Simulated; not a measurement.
Computed properties of SnMo2N

SnMo₂N:
```
SnMo2N
1.0
    3.21783     0.00000     0.00000
   -1.60891     2.78672     0.00000
    0.00000     0.00000    12.92241
Sn Mo N
2 4 2
Direct
  0.33333   0.66667   0.75000
  0.66667   0.33333   0.25000
  0.33333   0.66667   0.07650
  0.66667   0.33333   0.57650
  0.66667   0.33333   0.92350
  0.33333   0.66667   0.42350
  0.00000   0.00000   0.00000
  0.00000   0.00000   0.50000
```

Space group P6_3/mmc (No. 194); conventional cell a = b = 3.2178 Å, c = 12.9224 Å, α = β = 90.00°, γ = 120.00°.

Method: the unnamed program at the PBEsol level (PAW). Structure relaxed to zero pressure with the same functional. Other levels are named where they apply.

### Cell and energy

```yaml
volume_per_atom: 14.48 Å³
density: 9.30 g/cm³
Formation energy from the elements (no fitted shifts): -0.14 eV/atom
```

### Electronic structure

```yaml
electronic_character: metallic (no gap)
Density of states at the Fermi level: 0.71 states/eV per atom (mean over ±0.08 eV)
```

### Magnetism

```yaml
magnetic_order: non-magnetic (starting moments vanished)
```

### Mechanics

```yaml
Bulk modulus (Birch–Murnaghan fit): 189 GPa
Pressure derivative B′: 5.8
Elastic constants (relaxed ions, GPa): C11 = 230, C12 = 205, C13 = 138, C33 = 321, C44 = 52.7
mechanical_stability: stable (all eigenvalues of C positive)
hill_bulk_and_shear_moduli: 194 and 34.1 GPa
Young's modulus: 96.5 GPa
Poisson's ratio: 0.42
debye_temperature_from_the_elastic_constants: 265 K
```

The start of the workflow was typed in or built on a structure type; neither database checked (COD, Materials Project) lists it. Its standing as an ambient phase is unchecked. The PBEsol relaxation kept the symmetry of its start; its stability against distortions is not shown here. The workflow began spin-polarised and lost its moments. As this level gives no gap, shear constants depend on the k-mesh and smearing (Fermi–Dirac, 0.1 eV here). The references are the lowest solids computed at this level, not always the standard phases (solids in place of the gases). Scalar-relativistic: spin–orbit coupling is off unless named, which matters more the heavier the elements.

Potentials: the earlier of the program's two PAW sets. The files were generated under PBE; for other functionals the program regenerates the frozen cores, and for LDA and PBEsol the local potential too.
